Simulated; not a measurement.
NaCuO2:
```cif
data_CuNaO2
_chemical_formula_sum 'Na1 Cu1 O2'
_space_group_name_H-M_alt 'P 1'
_space_group_IT_number 1
_cell_length_a 3.47326
_cell_length_b 3.47326
_cell_length_c 6.07683
_cell_angle_alpha 61.953
_cell_angle_beta 118.047
_cell_angle_gamma 133.732
loop_
_space_group_symop_operation_xyz
  'x, y, z'
loop_
_atom_site_label
_atom_site_type_symbol
_atom_site_fract_x
_atom_site_fract_y
_atom_site_fract_z
_atom_site_occupancy
Na1 Na 0.00000 0.00000 0.50000 1
Cu1 Cu 0.00000 0.00000 0.00000 1
O1 O 0.56814 0.43186 0.22702 1
O2 O 0.43186 0.56814 0.77298 1
```

Relaxed with r²SCAN.

Question: Decompose the optical modes at the zone centre into irreducible representations, and say which are infrared and Raman allowed.

Answer: Point group 2/m: Γ_opt = 2Ag + 2Au + Bg + 4Bu. Infrared: Au, Bu. Raman: Ag, Bg.

Question: Assign frequencies (DFPT, DFT-r²SCAN with PAW potentials; without the LO–TO term).

Answer: Au 160, Ag 166, Bu 197, Bu 262, Bu 330, Bg 509, Au 604, Ag 635, Bu 675 cm⁻¹.

Subscripts of B labels follow the axes of the standard setting.

Space group C2/m. The workflow started from a Materials Project entry (that database holds measured and hypothetical structures alike); the Crystallography Open Database files this formula in space group No. 12, but the cells were not matched. Its standing as an ambient phase is unchecked. The cell was relaxed with r²SCAN under the symmetry of its start; of distortions, only those at the zone centre were tested. The run is not spin-polarised. No Hubbard U is applied.

Potentials: the later of the program's two PAW sets.
